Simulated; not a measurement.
CeO2:
```
CELL_PARAMETERS angstrom
      0.00000     2.67933     2.67933
      2.67933     0.00000     2.67933
      2.67933     2.67933     0.00000
ATOMIC_POSITIONS crystal
  Ce 0.00000 0.00000 0.00000
  O  0.25000 0.25000 0.25000
  O  0.75000 0.75000 0.75000
```

Relaxed with LDA.

Decompose the optical modes at the zone centre into irreducible representations, and say which are infrared and Raman allowed.

Point group m-3m: Γ_opt = T1u + T2g. Infrared: T1u. Raman: T2g.

Assign frequencies (DFPT, LDA (plane waves, PAW); without the LO–TO term).

T1u 293, T2g 447 cm⁻¹.

Space group Fm-3m (fluorite). The LDA relaxation kept the symmetry of its start; phonons on a q-mesh show no instability. No spin polarisation was allowed. The 4f shell is in the valence. No Hubbard U is applied. Scalar-relativistic: spin–orbit coupling is off unless named, which matters more the heavier the elements.

Potentials: the later of the program's two PAW sets.
